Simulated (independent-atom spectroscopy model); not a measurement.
# Rb₃TiF₆: microprobe k-ratios

Material: Rb₃TiF₆, density 3.62 g/cm³ (from a DFT-relaxed cell). Simulated microprobe data: single-scattering Monte Carlo (8000 tracks, Dirac elastic cross sections, Joy-Luo stopping), k-ratios against notional pure-element standards, absorption on the way out, no fluorescence or Coster-Kronig feeding. H to Be give no line. Absorption of lines under 1 keV comes from tables that are poor there, so their k-ratios are uncertain by tens of per cent; lines near an edge of the matrix are ill-defined too.

Beam 15 keV at normal incidence, take-off angle 40°.

```
 line  mass share (%)  k-ratio  k / mass fraction  escaping fraction  mean depth (nm)
Rb Lα            61.3    0.537               0.88               0.75              500
Ti Kα            11.5    0.110               0.96               0.92              420
 F Kα            27.3    0.111               0.41               0.26              530
```

Run: 0.67 s of CPU time on 1 thread of Intel(R) Xeon(R) Processor @ 2.60GHz (shared host), peak memory 0.87 GiB. The time includes the standards where they had not yet been cached.
